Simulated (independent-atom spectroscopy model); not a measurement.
**TiZnH₁₂O₆F₆: core-loss edges**

Material: TiZnH₁₂O₆F₆, density 2.038 g/cm³ (from a DFT-relaxed cell). Simulated for a thin specimen: atoms × partial cross section (first Born approximation, Dirac-Hartree-Slater continuum), single scattering, no white lines or giant resonances. Listed are K, p, d and f edges from 35 to 3200 eV; where a pair is split by more than 0.35 of the window only the lower edge is given, and overlap of windows is ignored.

Input settings:

```yaml
task: "eels"
elements: ["Ti", "Zn", "H", "O", "F"]
counts: [1, 1, 12, 6, 6]
density: 2.038   # g/cm^3
beam_energy: 80   # keV
collection_angle: 20   # mrad
window: 50   # eV
```

Conditions: 80 keV beam, collection semi-angle 20 mrad, window 50 eV.

```
edge (eV)  assignment  relative intensity  cross section (b)
       89     Zn M2,3               100.0              18800
      454     Ti L2,3                32.5               6090
      532         O K                40.9               1280
      685         F K                22.0                689
     1022       Zn L3                 2.7                514
```

Question: How do the shares of the listed intensity compare with the atomic fractions?

Answer: Zn: 51.9 % of the intensity, 3.8 % of the atoms; O: 20.6 % of the intensity, 23.1 % of the atoms; Ti: 16.4 % of the intensity, 3.8 % of the atoms; F: 11.1 % of the intensity, 23.1 % of the atoms. Partial cross sections fall steeply with edge energy. No peak is listed for H (not excited, outside the range or under the cut).
